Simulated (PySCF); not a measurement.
What different calculations give for C4H6S (SMILES C1=CSCC1)

**Molecular properties.** Dipole moment: 1.59 D (M06-2X/def2-TZVP, PySCF) [1]. Dipole moment: 1.49 D (PBE/def2-TZVP, PySCF) [1]. Highest occupied level: -6.96 eV (M06-2X/def2-TZVP, PySCF) [1]. Highest occupied level: -4.78 eV (PBE/def2-TZVP, PySCF) [1]. Mean static polarisability: 63.1 bohr³ (M06-2X/def2-TZVP, PySCF) [1]. Mean static polarisability: 65.1 bohr³ (PBE/def2-TZVP, PySCF) [1]. Orbital gap: 7.95 eV (M06-2X/def2-TZVP, PySCF) [1]. Orbital gap: 3.91 eV (PBE/def2-TZVP, PySCF) [1].

[1] gas phase, geometry PBE-D3(BJ)/def2-SVP.

Each value carries the errors of the level beside it; levels differ from row to row.
